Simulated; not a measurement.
Consider the following.

BAs:
```
BAs
1.0
    2.90293     0.00000     0.00000
    0.00000     2.90293     0.00000
    0.00000     0.00000     2.90293
B As
1 1
Cartesian
  0.00000   0.00000   0.00000
  1.45146   1.45146   1.45146
```

This is the PBEsol-relaxed structure.

Question: All from PBEsol (plane waves, PAW), unless another level is named. Predict the bulk modulus (Birch–Murnaghan fit).

Answer: 115 GPa.

Question: And the elastic constants (relaxed ions, GPa)?

Answer: C11 = 145, C12 = 102, C44 = -20.9.

Space group Pm-3m (CsCl type). The start of the workflow was typed in or built on a structure type; neither database checked (COD, Materials Project) lists it. It is not the phase usual at ambient conditions (space group No. 216). The PBEsol relaxation kept the symmetry of its start. At this level the phase is dynamically unstable (imaginary phonons). The volume moved by 26 % from the start of the relaxation. Its formation energy is positive at this level, so the cell may be metastable or incomplete. As this level gives no gap, shear constants depend on the k-mesh and smearing (Fermi–Dirac, 0.1 eV here). On the denser mesh and wider smearing of the elastic run this cell carries a stress of 0.3 GPa.

Potentials: the earlier of the program's two PAW sets. The files were generated under PBE; for other functionals the program regenerates the frozen cores, and for LDA and PBEsol the local potential too.
